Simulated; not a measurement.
The relaxed structure here is a generated cell of Hf3N4: the first start was made by a random draw of sites in a space group, and the end was not matched to a known phase here, so it may be hypothetical.

The end point of a relaxation of Hf$_{3}$N$_{4}$. Space group P-4m2 (No. 115). Level of theory: PBE (plane waves to 420 eV, PAW, scalar-relativistic).

Space group P-4m2 (No. 115); a = 3.532 Å, b = 3.532 Å, c = 7.496 Å, α = 90.00°, β = 90.00°, γ = 90.00°

```tsv
atom	site	symmetry	x	y	z
Hf	1d	-4m2	0.0000	0.0000	0.5000
Hf	2g	2mm.	0.5000	0.0000	0.1414
N	1a	-4m2	0.0000	0.0000	0.0000
N	2f	2mm.	0.5000	0.5000	0.4010
N	1b	-4m2	0.5000	0.5000	0.0000
```

* **Volume per atom**: 13.36 Å³
* **Density**: 10.50 g/cm³
* **Band gap**: zero (metallic)
* **Density of states at the Fermi level**: about 0.27 states/eV/atom (0.05 eV Fermi–Dirac broadening, 13×13×6 k-mesh)
* **Shortest distances**: N–N 1.48 Å; Hf–N 2.06 Å; Hf–Hf 3.22 Å
* **k-mesh**: 13×13×6

Band energies at high-symmetry points (eV from the Fermi level; labels of this space group; no spin-orbit coupling), from −5 eV up to 3.7 eV:

| point | energies |
|---|---|
| Γ | -4.67 -4.67 -4.45 -2.11 -2.11 -1.59 -0.64 -0.45 -0.45 0.75 2.09 2.37 2.88 3.00 |
| X | -4.33 -4.27 -4.04 -3.98 -2.87 -2.24 -2.01 -0.85 -0.37 0.94 1.85 2.14 2.87 3.49 3.66 |
| M | -3.50 -3.50 -1.90 -1.76 -1.17 -1.11 -1.11 1.22 2.77 2.77 2.80 3.16 |
| Z | -4.88 -4.88 -4.28 -1.65 -1.59 -1.59 -0.96 -0.96 -0.11 1.18 1.34 2.18 2.84 3.09 |
| R | -4.41 -4.13 -4.02 -3.84 -2.90 -2.12 -2.12 -0.64 -0.28 0.95 1.42 2.12 2.61 2.66 3.64 |
| A | -3.08 -3.08 -2.06 -1.68 -1.11 -1.11 -0.93 1.21 2.70 2.70 2.81 3.22 |

The relaxed cell holds bonded N–N pairs (1.48 Å). No spin polarisation in the result.

The run could not lose the symmetry of its start, so the end can be a saddle point.
